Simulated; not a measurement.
Energies of structures of Si at several levels, each column relative to the first row (Fd-3m, cF8, diamond type), in eV/atom. Geometries are relaxed with r2SCAN (plane waves to 500 eV, PAW, scalar-relativistic) unless a column says relaxed; all runs are the program, PAW (cutoffs: PBEsol, relaxed 420 eV). Columns compare only within themselves.

| structure | r2SCAN | PBEsol, relaxed |
|---|---|---|
| Fd-3m, cF8, diamond type | 0.000 | 0.000 |
| P6₃/mmc, hP4, AFLOW prototype A_hP4_194_f (as in C) | +0.013 | ___ |
| P4₃2₁2, tP12, AFLOW prototype A_tP12_96_ab (as in Si) | +0.206 | ___ |

Task: Complete the blanks.

Result: 
- P6₃/mmc, hP4, AFLOW prototype A_hP4_194_f (as in C), PBEsol, relaxed: +0.010
- P4₃2₁2, tP12, AFLOW prototype A_tP12_96_ab (as in Si), PBEsol, relaxed: +0.124

At PBEsol, relaxed the lowest of those computed is still Fd-3m, cF8, diamond type. Against r2SCAN, PBEsol moves these energy differences by -0.08 to 0.00 eV/atom and the volumes by -3.1 % to -0.6 %.

 1 generated cell of layers, chains or molecules, poorly bound without dispersion, is left out. Each run could gain symmetry but not lose that of its start, so entries can be saddle points. Fd-3m is ordinary diamond-type silicon, P6₃/mmc is hexagonal silicon of the lonsdaleite type, and P4₃2₁2 is silicon placed on the ST12 structure type. Static energies at zero pressure. The runs use different k-meshes, so differences are rounded accordingly. No spin polarisation in the result. Gaps of cells over 8 atoms come from the SCF mesh and high-symmetry points alone.
